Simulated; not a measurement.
Input file of a DFT run on ThCl4 with the program:

```yaml
crystal:
  lattice:
    - [-3.3423386582, 3.3423386582, 6.6976404819]
    - [3.3423386582, -3.3423386582, 6.6976404819]
    - [3.3423386582, 3.3423386582, -6.6976404819]
  atoms:
    - { symbol: Cl, position: [0.41190392, 0.29394443, 0.55332891] }
    - { symbol: Cl, position: [0.14142499, 0.58809608, 0.88204051] }
    - { symbol: Cl, position: [0.04394443, 0.99061552, 0.38204051] }
    - { symbol: Cl, position: [0.60857501, 0.66190392, 0.61795949] }
    - { symbol: Cl, position: [0.70605557, 0.25938448, 0.11795949] }
    - { symbol: Cl, position: [0.33809608, 0.95605557, 0.94667109] }
    - { symbol: Cl, position: [0.00938448, 0.39142499, 0.05332891] }
    - { symbol: Cl, position: [0.74061552, 0.85857501, 0.44667109] }
    - { symbol: Th, position: [0.75, 0.25, 0.5] }
    - { symbol: Th, position: [0.0, 0.0, 0.0] }
basis:
  ecutwfc: 420
  ecutrho_ratio: 4
kpoints:
  mp_grid: { grid: [4, 4, 4] }
hamiltonian:
  xc: pbesol
scf:
  occupations: { method: gaussian, width: 0.05 }
output:
  forces: true
  stress: true
  eigenvalues: true
```

Launched as:
```sh
dft run input.yaml --threads 8 --pin off --max-ram 12288MiB --backend cpu --events-out ev --progress --plain --runs-dir out
```

The chain of runs began from a structure of the Materials Project database, expanded in volume; all values here are this work's own. Such entries can be computed or ordered models and not known phases.

Question: Predict the main results.

Answer: Pressure -6.2 GPa, gap on the mesh 3.32 eV, largest force component 0.674 eV/Å (PBEsol, scalar-relativistic).

What the program printed, in part:

```
Pseudopotentials: kind: paw
Pseudopotential: Cl, paw, valence charge 7, recommended cutoff 420 eV (normal), Cl.paw
Pseudopotential: Th, paw, valence charge 12, recommended cutoff 420 eV (normal), Th.paw
Crystal: 10 atoms, lattice volume = 299.283 Å³
Basis set: ecut = 420 eV, 5791 PW (Γ), exchange–correlation on 120×120×120 points (8 copies of the dense FFT grid, shifted against one another)
Bands: 50, of which v1, the nominal top of the filled ones, is band 40 counted from 1 (39 counted from 0)
Symmetry: 8 space group operations
Space group: I41/a (ITA 88), of the structure as read, at distance tolerance 6.7e-5 Å
k-points: 14 of 64
Initial density: superposition of atomic densities (neutral atoms: chi_scale 0, normalization atom), corrected by the library's trained network
Initial wavefunctions: pseudopotential atomic-orbital guess
Functional: x = pbesol(κ = 0.804, μ = 0.12346), c = pbesol(β = 0.046)
```

SCF trace (energy estimate counted from the last row):
| iteration | ΔE (eV) | density residual (eV) |
| --- | --- | --- |
| 1 | -0.013 | 1.27e-1 |
| 2 | 0.006 | 8.19e-3 |
| 3 | 1.5e-03 | 1.58e-3 |
| 4 | -1.4e-04 | 6.26e-5 |
| 5 | 1.2e-05 | 6.12e-6 |
| 6 | 0.000 | 3.98e-7 |
| 7 | 0.000 | 3.57e-8 |

```
SCF 1 converged in 7 iterations: F = -34619.730846 eV  dr2 = 3.57e-8
SCF converged after 7 iterations
Free energy (F): -34619.730846 eV
E sigma→0 (E₀):  -34619.730846 eV
Fermi energy:    4.536849 eV
--- Forces (eV/Å), atoms counted from 1 ---
  atom   1  Cl    -0.67399899    -0.34882523     0.20992954
  atom   2  Cl     0.34882523    -0.67399899    -0.20992954
  atom   3  Cl     0.34882523    -0.67399899     0.20992954
  atom   4  Cl    -0.34882523     0.67399899     0.20992954
  atom   5  Cl    -0.34882523     0.67399899    -0.20992954
  atom   6  Cl     0.67399899     0.34882523    -0.20992954
  atom   7  Cl    -0.67399899    -0.34882523    -0.20992954
  atom   8  Cl     0.67399899     0.34882523     0.20992954
  atom   9  Th     0.00000000     0.00000000     0.00000000
  atom  10  Th     0.00000000     0.00000000     0.00000000
--- Stress (GPa, compression-positive) ---
       -5.856479       0.000000       0.000000
        0.000000      -5.856479       0.000000
        0.000000       0.000000      -6.850194
  P = ⅓ Tr σ = -6.1877 GPa (-61.877 kbar)
```

Cost: 2.2 s on 8 threads of Arm Neoverse V1, with other jobs on the host, peak memory 1.2 GiB.

Semilocal functionals underestimate band gaps, commonly by a third or more. For elements this heavy, spin–orbit coupling would shift levels and gaps; it isn't included here.
